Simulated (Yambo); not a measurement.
Yambo input for a free-standing MoSe2 bilayer (symmetry P-3m1, slab cell 29.2 Å high) (a = b = 3.2816 Å, c = 29.2000 Å, α = β = 90.00°, γ = 120.00°), on PBE (stringent potentials; pw.x of Quantum ESPRESSO, ONCV potentials, scalar-relativistic) wavefunctions on a 18×18×1 mesh:

```
rim_cut
optics
chi
dipoles
kernel
RandQpts= 1000000
RandGvec= 2 Ry
CUTGeo= "slab z"
FFTGvecs= 30 Ry
Chimod= "HARTREE"
NGsBlkXd= 2 Ry
% QpntsRXd
 1 | 1 |
%
% BndsRnXd
 39 | 113 |
%
GrFnTpXd= "R"
% EnRngeXd
 0.0 | 20.0 | eV
%
% DmRngeXd
 0.2 | 0.2 | eV
%
CGrdSpXd= 50
ETStpsXd= 161
% LongDrXd
 1.0 | 0.0 | 0.0 |
%
```

First lines of the file o-*.alpha_q1_inv_rpa_dyson:

```
Polarizability  ( -<<X>> ) @ Q(1):   1.00000000     0.00000000     0.00000000    [q->0 direction]
#
# Polarizability units: length
#
# [ X ] Hartree size     :  115
# [GEN] GF Energies     : Perdew, Burke & Ernzerhof(X)+Perdew, Burke & Ernzerhof(C)
# [GEN] Green`s Function     : Retarded
#
# [GEN] Gauge     : Length
# [GEN] [r,Vnl] included     : yes
#
#    E[1] [eV]     Im(alpha)     Re(alpha)     Im(alpha_o)     Re(alpha_o)
#
     0.000000     0.275165E-6     30.44541     0.23455E-17     32.00087
     0.125000     0.173606     30.49795     0.188346     32.05779
     0.250000     0.353052     30.65722     0.383296     32.23042
     0.375000     0.544815     30.92828     0.592201     32.52445
     0.500000     0.756812     31.32011     0.824092     32.95004
     0.625000     0.999578     31.84653     1.091082     33.52284
     0.750000     1.288264     32.52767     1.410731     34.26573
     0.875000     1.646355     33.39235     1.810487     35.21160
     1.000000     2.113254     34.48134     2.336794     36.40715
     1.125000     2.761214     35.85045     3.075500     37.91641
     1.250000     3.735168     37.56287     4.200040     39.81111
     1.375000     5.327610     39.61047     6.062463     42.07453
     1.500000     7.901137     41.64257     9.101482     44.26743
     1.625000     11.38823     42.96393     13.20763     45.50729
     1.750000     14.85065     43.33712     17.17864     45.54561
     1.875000     18.30882     43.77535     21.10852     45.62349
     2.000000     22.87389     43.91950     26.29276     45.06220
     2.125000     28.02947     42.08489     31.49486     41.97181
     2.250000     31.64721     38.82123     34.43104     37.86367
     2.375000     34.61560     36.23160     36.82604     34.82208
     2.500000     37.96163     32.52740     39.36552     30.71651
     2.625000     39.74052     28.18845     40.32789     26.46402
     2.750000     41.03333     24.20721     41.03357     22.71144
     2.875000     41.72360     20.04628     41.27099     18.89307
     3.000000     42.11968     15.66831     41.33481     14.80186
     3.125000     40.69527     10.68729     39.50182     10.20462
     3.250000     37.79262     8.015984     36.34852     8.112483
     3.375000     36.16958     6.646376     34.63299     7.363540
     3.500000     35.02057     5.075899     33.61783     6.534133
     3.625000     33.85118     3.767734     32.98433     5.835610
     3.750000     33.35666     2.720166     33.14855     5.036987
```
(The file goes on to the top of the energy range; α is in bohr.) Convergence of the RPA response with its 18×18×1 mesh was not tested.

Spin-orbit coupling is not included.

Geometry relaxed with PBE+D3(BJ).
